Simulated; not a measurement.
Given:

Cs$_{2}$P$_{2}$Pd:
```cif
data_Cs8P8Pd4
_chemical_formula_sum 'Cs8 P8 Pd4'
_space_group_name_H-M_alt 'Cmcm'
_space_group_IT_number 63
_space_group_name_Hall '-C 2c 2'
_cell_length_a 6.90854
_cell_length_b 14.99807
_cell_length_c 6.21955
_cell_angle_alpha 90.000
_cell_angle_beta 90.000
_cell_angle_gamma 90.000
loop_
_space_group_symop_operation_xyz
  'x, y, z'
  '-x, -y, -z'
  '-x, -y, z+1/2'
  'x, y, -z+1/2'
  'x, -y, -z'
  '-x, y, z'
  '-x, y, -z+1/2'
  'x, -y, z+1/2'
  'x+1/2, y+1/2, z'
  '-x+1/2, -y+1/2, -z'
  '-x+1/2, -y+1/2, z+1/2'
  'x+1/2, y+1/2, -z+1/2'
  'x+1/2, -y+1/2, -z'
  '-x+1/2, y+1/2, z'
  '-x+1/2, y+1/2, -z+1/2'
  'x+1/2, -y+1/2, z+1/2'
loop_
_atom_site_label
_atom_site_type_symbol
_atom_site_symmetry_multiplicity
_atom_site_Wyckoff_symbol
_atom_site_fract_x
_atom_site_fract_y
_atom_site_fract_z
_atom_site_occupancy
Cs1 Cs 4 c 0.00000 0.21251 0.75000 1
Cs2 Cs 4 c 0.00000 0.41721 0.25000 1
P1 P 8 g 0.15664 0.09945 0.25000 1
Pd1 Pd 4 a 0.00000 0.00000 0.00000 1
```
(The calculation used a cell of 10 atoms; values per cell refer to that cell.)

This is the r²SCAN-relaxed structure.

Question: All from r²SCAN in a plane-wave PAW code, unless another level is named. Give the Bader charges.

Answer: Cs +0.73 to +0.76, P -0.64, Pd -0.20 e.

The workflow started from a Materials Project entry (that database holds measured and hypothetical structures alike); the Crystallography Open Database copy checked does not list it. Its standing as an ambient phase is unchecked. The r²SCAN relaxation kept the symmetry of its start; its stability against distortions is not shown here. No spin polarisation was allowed. Spin–orbit coupling is left out wherever it is not named.

Potentials: the later of the program's two PAW sets.
